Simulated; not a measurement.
Input and command of a calculation (plane waves; scalar-relativistic PAW potentials unless the input names others):

```yaml
crystal:
  lattice:
    - [0.0, 2.8835624285, 2.8835624285]
    - [2.8835624285, 0.0, 2.8835624285]
    - [2.8835624285, 2.8835624285, 0.0]
  atoms:
    - { symbol: Bi, position: [0.0, 0.0, 0.0] }
    - { symbol: C, position: [0.25, 0.25, 0.25] }
    - { symbol: C, position: [0.75, 0.75, 0.75] }
basis:
  ecutwfc: 420
kpoints:
  mp_grid: { grid: [14, 14, 14] }
hamiltonian:
  xc: pbe
scf:
  occupations: { method: gaussian, width: 0.1 }
  max_iter: 100
output:
  forces: true
  eigenvalues: true
  stress: true
relax:
  adjacent_minimum: "off"
  f_tol: 0.01
  max_steps: 1
  cell: { stress_tol: 0.05 }
```

```bash
dft run input.yaml --threads 1 --pin off --max-ram 2560MiB --backend cpu --events-out ev --progress --plain --runs-dir out
```

Abridged log:
```
The last accepted step is kept in <dir> (removed where the run ends without a failure and the disk answers)
Pseudopotentials: kind: paw
Pseudopotential: Bi, paw, valence charge 15, recommended cutoff 420 eV (normal)
Pseudopotential: C, paw, valence charge 4, recommended cutoff 420 eV (normal)
Functional definition: PBE
Crystal: 3 atoms, lattice volume = 47.953 Å³
Basis set: ecut = 420 eV, 941 PW (Γ), exchange–correlation on 60×60×60 points (8 copies of the dense FFT grid, shifted against one another)
Bands: 16, of which v1, the nominal top of the filled ones, is band 12 counted from 1 (11 counted from 0)
Symmetry: 48 space group operations
Space group: Fm-3m (ITA 225), of the structure as read, at distance tolerance 3.6e-5 Å
k-points: 104 of 2744
Initial density: superposition of atomic densities (neutral atoms: chi_scale 0, normalization atom), corrected by the library's trained network
Initial wavefunctions: pseudopotential atomic-orbital guess
Functional: x = pbe(κ = 0.804, μ = 0.21951497), c = pbe(β = 0.06672455)
SCF iter   1: F=—  HF=-12889.620208 eV  |F-HF|=—  |Δ(HF+E_count)|=         —  Δρ=2.80e-3  dr2=2.23e-3  ethr=1.77e-3  ⟨swp⟩=5.2  Hψ=7905  notcnv=0
SCF iter   2: F=—  HF=-12889.617770 eV  |F-HF|=—  |Δ(HF+E_count)|=   2.44e-3  Δρ=8.94e-4  dr2=3.83e-4  ethr=9.69e-6  ⟨swp⟩=2.1  Hψ=3719  notcnv=0
SCF iter   3: F=—  HF=-12889.617695 eV  |F-HF|=—  |Δ(HF+E_count)|=   7.48e-5  Δρ=3.32e-4  dr2=4.24e-5  ethr=1.67e-6  ⟨swp⟩=2.0  Hψ=2784  notcnv=0
SCF iter   4: F=—  HF=-12889.617686 eV  |F-HF|=—  |Δ(HF+E_count)|=   9.34e-6  Δρ=1.07e-4  dr2=5.58e-6  ethr=1.84e-7  ⟨swp⟩=2.7  Hψ=2747  notcnv=0
SCF iter   5: F=—  HF=-12889.617682 eV  |F-HF|=—  |Δ(HF+E_count)|=   3.85e-6  Δρ=3.30e-5  dr2=5.20e-7  ethr=2.43e-8  ⟨swp⟩=2.1  Hψ=2172  notcnv=0
SCF iter   6: F=—  HF=-12889.617680 eV  |F-HF|=—  |Δ(HF+E_count)|=   2.03e-6  Δρ=5.88e-6  dr2=1.80e-8  ethr=2.26e-9  ⟨swp⟩=2.1  Hψ=2651  notcnv=0
SCF iter   7: F=—  HF=-12889.617680 eV  |F-HF|=—  |Δ(HF+E_count)|=   3.16e-9  Δρ=4.60e-7  dr2=1.23e-10  ethr=7.81e-11  ⟨swp⟩=2.0  Hψ=2848  notcnv=0
SCF iter   8: F=-12889.617680 eV  HF=-12889.617680 eV  |F-HF|=7.28e-12  |Δ(HF+E_count)|=  1.07e-10  Δρ=4.19e-8  dr2=1.00e-12  ethr=1.00e-12  ⟨swp⟩=8.5  Hψ=9051  notcnv=0
SCF 1 converged in 8 iterations: F = -12889.617680 eV  dr2 = 1.00e-12
relax step   1: F+E_penalty+E_count = -12889.61768025 eV  Δ(F+E_penalty+E_count) = +0.000e0 eV  max|allowed force component| = 8.018e-17 eV/Å  Δτ_max = 0.0000 Å  P = +0.259 GPa  Ω = 47.953 Å³  (8 SCF iters, accepted)
Step failed. What follows is not a result of the run: it is the report of the last solve that finished, which converged after 8 SCF iterations.
Free energy (F): -12889.617680 eV
Harris-Foulkes:  -12889.617680 eV  (|F-HF|=7.28e-12)
Internal energy: -12889.605878 eV  (E = F + TS)
E sigma→0 (E₀):  -12889.611779 eV
Entropy (-TS):   -0.011802 eV (-3.934 meV/atom)
Fermi energy:    9.937394 eV
--- Forces (eV/Å), atoms counted from 1 ---
  atom   1  Bi     0.00000000     0.00000000     0.00000000
  atom   2  C      0.00000000     0.00000000     0.00000000
  atom   3  C      0.00000000     0.00000000     0.00000000
--- Stress (GPa, compression-positive) ---
        0.259252       0.000000       0.000000
        0.000000       0.259252       0.000000
        0.000000       0.000000       0.259252
  P = ⅓ Tr σ = 0.2593 GPa (2.593 kbar)
End of that report.
this run last wrote the structure of step 1 to <dir>
```

Task: Find the fault.

Result: The fault is too few relaxation steps (relax.max_steps: 80 → 1, the first being the value of the sound run). Setting it back cures it. The log, from which this was withheld above, says: «Error: variable-cell relaxation did not converge after 1 steps: max|allowed force component| = 8.02e-17 eV/Å (threshold 1.0e-2), largest principal stress residual = 2.59e-1 GPa on the free part of the cell (threshold 5.0e-2). Raise `relax.max_steps` over both its present limit and 1, loosen the thresholds …» The run stopped without converging. A reference run from the same start on usual settings converged, and the end of its own relaxation has pressure 0.00 GPa, largest force 0.000 eV/Å, no gap on the mesh.

Time: 5.8 s on 1 thread of Intel(R) Xeon(R) 6975P-C (Granite Rapids) (shared host), peak memory 0.39 GiB.